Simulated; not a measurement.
Screening note. An acoustic mirror alternates quarter-wave layers of high and low impedance; the larger the ratio, the fewer layers.

The yardstick is bcc W. Each row is paired with the reference. Frequency 6 GHz, 4 pairs, polycrystalline averages.

Methods, by column: density: r²SCAN, relaxed cell; longitudinal speed: r²SCAN, elastic tensor, Hill average.

Model phases, started by placing the elements on a structure type or from a typed cell, with no claim that they are known: 4H-AlN. Runs started from generated or typed cells of the structure named: AlSb; FeCo; NiAl; AlP; bcc W. No claim is made that these are known or stable phases: GaAlN2 (P-4m2, tP4). Magnetic states: FeCo ferromagnetic, the lowest of the collinear orders tried. Functionals of the SCAN family are commonly reported to give itinerant 3d magnets too large moments. Run without spin polarisation: NiAl. Spin–orbit coupling is left out unless named.

| crystal | density (g/cm³) | v_l (km/s) |
|---|---|---|
| AlSb (zinc blende) | 4.19 | 4.86 |
| MgAl2O4 (spinel) | 3.58 | 9.80 |
| FeCo (CsCl type) | 8.33 | 6.55 |
| NiAl (CsCl type) | 6.06 | 6.90 |
| AlP (zinc blende) | 2.34 | 8.25 |
| GaAlN2 (P-4m2, tP4) | 4.75 | 8.77 |
| 4H-AlN | 3.27 | 10.90 |
| bcc W, reference | 19.20 | 5.28 |

Working rules: Z = ρ v_l; layer = v_l/4f; ratio = larger Z over smaller Z; isolation ≈ 20 × 4 × log₁₀(ratio), up to a constant set by the substrate.

Problem. Compute impedance, quarter wave, impedance ratio and isolation for MgAl2O4, showing the steps.

Solution. 
Z = 3.58 × 9.80 = 35.08 MRayl; quarter wave: 9.80 km/s/(4 × 6 GHz) = 408 nm; impedance ratio: larger of 35.08/101.38 and its inverse = 2.890; isolation: 20 × 4 × log₁₀(2.890) = 37 dB.

Problem. Rank all rows by impedance ratio, highest first.

Solution. The same steps for every row:

```tsv
crystal	impedance (MRayl)	quarter wave (nm)	impedance ratio	isolation (dB)
AlSb (zinc blende)	20.36	203	4.979	56
MgAl2O4 (spinel)	35.08	408	2.890	37
FeCo (CsCl type)	54.56	273	1.858	22
NiAl (CsCl type)	41.81	288	2.425	31
AlP (zinc blende)	19.31	344	5.250	58
GaAlN2 (P-4m2, tP4)	41.66	365	2.434	31
4H-AlN	35.64	454	2.845	36
bcc W, reference	101.38	220	1.000	0
```

By impedance ratio (highest first): AlP (5.250 ± 0.17), AlSb (4.979 ± 0.16), MgAl2O4 (2.890 ± 0.091) ≈ 4H-AlN (2.845 ± 0.090), GaAlN2 (P-4m2, tP4) (2.434 ± 0.077) ≈ NiAl (2.425 ± 0.077), FeCo (1.858 ± 0.059). The ± follows from allowances picked for this note (density 1 %, longitudinal speed 3 %), carried to first order and added in quadrature, each row's own inputs moving alone; ≈ joins neighbours closer than their two ± added in quadrature.

Sputtered films are textured or amorphous and softer than these crystals; shear waves need a mirror of their own. Where several phases of a formula are at hand, those over 0.1 eV/atom above the lowest were not drawn (by r²SCAN where it compared them, else by the largest value; a layered or molecular lowest phase counts only with a dispersion term); other phases could lie lower still. Rows are a sample by related chemistry or structure, familiar materials first, kept where one row at least reaches a ratio of 2.5. Limits of the draw: impedance over 8 MRayl; for moduli and speeds, an anisotropy index under 2.5, no layered crystals; no unfamiliar magnets, and cubic perovskites only if shown or known to be stable. As a rule kept out of such tables: 4f compounds, open-shell compounds run without a Hubbard term, cells found unstable in the tests at hand, cells close to a higher symmetry, and runs set to a pressure or over 12 % in volume from the crystal's fullest run.
